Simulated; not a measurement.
The relaxed structure here is a generated cell of WS2: the first start was made by placing the elements on the sites of a structure type, and the end was not matched to a known phase here, so it may be hypothetical. Known forms of WS2 include space group No. 194.

One stationary structure of WS2. Space group Fd-3m (No. 227), AFLOW prototype A2B_cF24_227_c_a (C9, as in SiO2). Method: r2SCAN (plane waves to 500 eV, PAW, scalar-relativistic).

```xyz
6
Lattice="0.0000 5.1067 5.1067 5.1067 0.0000 5.1067 5.1067 5.1067 0.0000" Properties=species:S:1:pos:R:3 pbc="T T T"
S      1.2767     1.2767     1.2767
S      1.2767     3.8301     3.8301
S      3.8301     1.2767     3.8301
S      3.8301     3.8301     1.2767
W      2.5534     2.5534     2.5534
W      0.0000     0.0000     0.0000
```

- Volume per atom: 44.39 Å³
- Band gap: zero (metallic)
- Density of states at the Fermi level: about 0.35 states/eV/atom (0.05 eV Fermi–Dirac broadening, 8×8×8 k-mesh)
- Shortest distances: S–W 2.21 Å
- k-mesh: 8×8×8

Band energies at high-symmetry points (eV from the Fermi level; labels of this space group; no spin-orbit coupling), from −5 eV up to 1.4 eV:

| point | energies |
|---|---|
| Γ | -3.89 -3.89 -3.89 -2.02 -2.02 -2.02 -1.42 -1.42 -0.43 -0.43 -0.43 |
| X | -4.68 -4.68 -4.16 -4.16 -3.93 -3.93 -2.68 -2.68 -0.50 -0.50 |
| U | -4.68 -4.62 -4.50 -4.12 -3.78 -3.48 -3.17 -2.64 -0.57 0.22 0.77 0.97 |
| K | -4.68 -4.62 -4.50 -4.12 -3.78 -3.48 -3.17 -2.64 -0.57 0.22 0.77 0.97 |
| L | -4.76 -4.76 -4.24 -4.06 -4.06 -3.11 -3.11 -2.02 -0.93 -0.93 0.76 |
| W | -4.65 -4.65 -4.36 -4.36 -3.54 -3.54 -3.01 -3.01 -0.05 -0.05 0.78 0.78 |

The calculation was run without spin polarisation, so it doesn't show whether a magnetic state would lie lower.

The run could not lose the symmetry of its start, so the end can be a saddle point.

All atoms sit on sites fixed by symmetry, so only the cell could relax.
